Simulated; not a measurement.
Zn₄Te₃S in space group P-4m2 (No. 115; Pearson symbol tP8) at seven volumes, the unnamed program at the PBEsol level (PAW), shape and atoms relaxed at each. One row is withheld.

```json
[
 {"V (Å³/atom)": "23.243", "P (GPa)": "6.50", "gap on the k-mesh (eV)": "1.28"},
 {"V (Å³/atom)": "24.009", "P (GPa)": "3.96", "gap on the k-mesh (eV)": "1.22"},
 {"V (Å³/atom)": "24.775", "P (GPa)": "1.82", "gap on the k-mesh (eV)": "1.14"},
 {"V (Å³/atom)": "25.542", "P (GPa)": "0.00", "gap on the k-mesh (eV)": "1.06"},
 {"V (Å³/atom)": "26.308", "P (GPa)": "-1.53", "gap on the k-mesh (eV)": "0.96"},
 {"V (Å³/atom)": "27.074", "P (GPa)": "-2.83", "gap on the k-mesh (eV)": "0.87"},
 {"V (Å³/atom)": "27.841", "P (GPa)": "?", "gap on the k-mesh (eV)": "?"}
]
```

Problem. Fit the shown pressures and predict the withheld one.

Solution. Third-order Birch–Murnaghan: P = (3/2)B₀(x^(7/2) − x^(5/2))[1 + (3/4)(B′ − 4)(x − 1)] with x = (V₀/V)^(2/3). Least squares on the six rows gives V₀ = 25.543 Å³/atom, B₀ = 55.51 GPa, B′ = 4.56. At V = 27.841, x = 0.9442 and P = -3.93 GPa. The run itself gave -3.93 GPa.

Problem. Do the same for the gap.

Solution. A parabola in y = ln(V/V₀) gives E_g = 1.06 + (-2.9)y + (-6)y² eV; at y = 0.0861 that is 0.76 eV. The run gave 0.78 eV.

The start of the workflow was typed in or built on a structure type; neither database checked (COD, Materials Project) lists it. Whether it is the stable phase at ambient conditions was not checked. The cell was relaxed with PBEsol under the symmetry of its start; whether a distortion lowers the energy is not shown. Spin–orbit coupling is left out wherever it is not named.

Potentials: the earlier of the program's two PAW sets. The files were generated under PBE; for other functionals the program regenerates the frozen cores, and for LDA and PBEsol the local potential too.
